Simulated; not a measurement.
## Clamped-ion strain scan in CaC₂

Level of theory: DFT PBE, scalar-relativistic, plane waves, PAW. The runs took a 420 eV cutoff, a Γ-centred 10×10×10 mesh and Gaussian smearing (0.05 eV). No spin polarisation. Energies are free energies at this smearing, counted from the undisturbed cell; pressure is positive in compression.

Zero of the scan (as given, not relaxed at this level; it stands at 1.0 GPa, and it needn't be the usual structure):

```
Ca C
1.0
    -1.93430    1.93430    3.20211
     1.93430   -1.93430    3.20211
     1.93430    1.93430   -3.20211
Ca C
1 2
Direct
  0.00000 0.00000 0.00000
  0.59789 0.59789 0.00000
  0.40211 0.40211 0.00000
```

The cell is strained by ε times the Voigt pattern (0, 0, 0, 0, 0, 1) (xx, yy, zz, yz, xz, xy; engineering shear) with fractional coordinates fixed.

```tsv
ε	ΔE (meV/atom)
-0.1000	21.2
-0.0500	5.2
0.0000	0.0
0.0125	0.3
0.0250	1.3
0.0375	2.9
0.0625	8.1
0.0750	11.8
0.0875	16.1
```

(1) Predict the gap on the mesh (eV) at each point.

## Answers

(1)
```csv
ε,gap on the mesh (eV)
-0.1000,1.28
-0.0500,1.32
0.0000,1.34
0.0125,1.34
0.0250,1.33
0.0375,1.33
0.0625,1.31
0.0750,1.30
0.0875,1.29
```

Cost: 9 of the runs behind this (PBE single point; inputs of 3 atoms) took 4.7 to 9.6 s of wall time each (median 7.7 s), on one thread (processor not recorded). Launch command: `dft run input.yaml --threads 1 --pin off --max-ram 1228MiB --backend cpu --events-out ev --progress --plain --runs-dir out`. The program was a development build.
